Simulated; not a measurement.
NbSe2I2 in space group C2/m (No. 12; Nb on 4g, Se on 4i, Se on 4i, I on 8j) at seven volumes, the unnamed program at the LDA level (PAW), shape and atoms relaxed at each. One row is withheld.

```json
[
 {"V (Å³/atom)": "25.691", "P (GPa)": "2.83"},
 {"V (Å³/atom)": "26.538", "P (GPa)": "1.61"},
 {"V (Å³/atom)": "27.385", "P (GPa)": "0.68"},
 {"V (Å³/atom)": "28.232", "P (GPa)": "0.00"},
 {"V (Å³/atom)": "29.079", "P (GPa)": "?"},
 {"V (Å³/atom)": "29.926", "P (GPa)": "-0.73"},
 {"V (Å³/atom)": "30.773", "P (GPa)": "-0.83"}
]
```

Q: Fit the shown pressures and predict the withheld one.

A: P = (3/2)B₀(x^(7/2) − x^(5/2))[1 + (3/4)(B′ − 4)(x − 1)] with x = (V₀/V)^(2/3). Least squares on the six rows gives V₀ = 28.258 Å³/atom, B₀ = 17.7 GPa, B′ = 11.99. At V = 29.079, x = 0.9811 and P = -0.42 GPa. The run itself gave -0.47 GPa.

The first step of the workflow began from a Materials Project structure, measured or hypothetical; the Crystallography Open Database copy checked does not list it. Its standing as an ambient phase is unchecked. Symmetry was held in the LDA relaxation; its stability against distortions is not shown here. No spin polarisation was allowed. A crystal of weakly bound layers computed without a dispersion correction: the cell and the soft elastic constants depend strongly on that. Scalar-relativistic: spin–orbit coupling is off unless named, which matters more the heavier the elements.

Potentials: the later of the program's two PAW sets.
